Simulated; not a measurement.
GdHSe in space group P-6m2 (No. 187; Gd on 1a, H on 1c, Se on 1f) under volume change, r²SCAN (plane waves, PAW), shape and atoms relaxed at each volume.

```csv
V (Å³/atom),E − E(relaxed) (meV/atom),P (GPa)
15.654,43.2,9.67
16.170,(withheld),(withheld)
16.687,4.3,2.74
17.203,0.0,0.00
17.719,(withheld),(withheld)
18.235,14.8,-4.39
18.751,31.9,-6.13
```

Task: Some entries are withheld; supply them.

Result: 
- 16.170, E − E(relaxed) (meV/atom): 18.2
- 16.170, P (GPa): 5.94
- 17.719, E − E(relaxed) (meV/atom): 3.9
- 17.719, P (GPa): -2.36

Task: What does a third-order Birch–Murnaghan fit give for V₀, B₀ and B′?

Result: V₀ = 17.20 Å³/atom, B₀ = 84.7 GPa, B′ = 4.1.

The first step of the workflow began from a Materials Project structure, measured or hypothetical; the Crystallography Open Database copy checked does not list it. Whether it is the stable phase at ambient conditions was not checked. Symmetry was held in the r²SCAN relaxation; whether a distortion lowers the energy is not shown. All volumes were run ferromagnetic, which is not the ground state at this level: on coarse meshes at the relaxed volume, all three antiferromagnetic orders tried in doubled cells came out slightly lower in energy. Caveat: open 4f shells can settle in a state that is not the lowest. Other orbital occupations within this spin state were not tried. No Hubbard U is applied. Spin–orbit coupling is left out wherever it is not named.

Potentials: the later of the program's two PAW sets.
